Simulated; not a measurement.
A starting guess for I:

```yaml
crystal:
  lattice:
    - [3.55953, -2.32998, 0.00000]
    - [3.55953, 2.32998, 0.00000]
    - [0.00000, 0.00000, 9.79560]
  atoms:
    - { symbol: I, position: [0.84515, 0.15485, 0.11750] }
    - { symbol: I, position: [0.15485, 0.84515, 0.88250] }
    - { symbol: I, position: [0.34515, 0.65485, 0.38250] }
    - { symbol: I, position: [0.65485, 0.34515, 0.61750] }
```

### Question
What pressure and largest force component does plane-wave PAW r²SCAN+D4 find here?

### Answer
0.8 GPa and 0.31 eV/Å.

### Question
Cell and atoms are relaxed under the start's symmetry. What changes?

### Answer
The volume grows by 3.9 % and the energy changes by -10 meV/atom; space group Cmce. Structure at the end of this first relaxation, on a coarse k-mesh:
```yaml
crystal:
  lattice:
    - [3.75568, -2.29814, 0.00000]
    - [3.75568, 2.29814, 0.00000]
    - [0.00000, 0.00000, 9.78409]
  atoms:
    - { symbol: I, position: [0.84116, 0.15884, 0.12048] }
    - { symbol: I, position: [0.15884, 0.84116, 0.87952] }
    - { symbol: I, position: [0.34116, 0.65884, 0.37952] }
    - { symbol: I, position: [0.65884, 0.34116, 0.62048] }
```

The r²SCAN+D4 relaxation kept the symmetry of its start. Spin–orbit coupling is left out wherever it is not named.

Potentials: the later of the program's two PAW sets.
